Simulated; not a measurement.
**Question.** Each is relaxed and computed with PBEsol in a plane-wave PAW code. Which is the only metal?
A. InGaP2, R3m (In on 3a, Ga on 3a, P on 3a, P on 3a)
B. InP, P4_2/mnm (In on 4g, P on 4f)
C. MoP, CsCl type
D. Ga2AsP, R3m (Ga on 3a, Ga on 3a, P on 3a, As on 3a)

**Answer.** C, MoP, CsCl type. MoP: metal; Ga2AsP: gap 0.96 eV (direct); InP: gap 0.71 eV; InGaP2: gap 0.66 eV (direct). Constructed cells (a structure type filled with these elements, in neither database checked): MoP, CsCl type. Typed or built starts, not in the databases checked: InP, P4_2/mnm (In on 4g, P on 4f). Not the usual ambient phase: InP, P4_2/mnm (In on 4g, P on 4f). Standing as an ambient phase not checked: Ga2AsP, R3m (Ga on 3a, Ga on 3a, P on 3a, As on 3a); InGaP2, R3m (In on 3a, Ga on 3a, P on 3a, P on 3a). Perhaps ordered models of mixed-site phases: Ga2AsP, R3m (Ga on 3a, Ga on 3a, P on 3a, As on 3a); InGaP2, R3m (In on 3a, Ga on 3a, P on 3a, P on 3a). All cells were relaxed under the symmetry of their starts (and spin orders); stability against distortions was not tested throughout. Rows with no word on spin ran without spin polarisation. Spin–orbit coupling is left out wherever it is not named.

Potentials: the later of the program's two PAW sets.
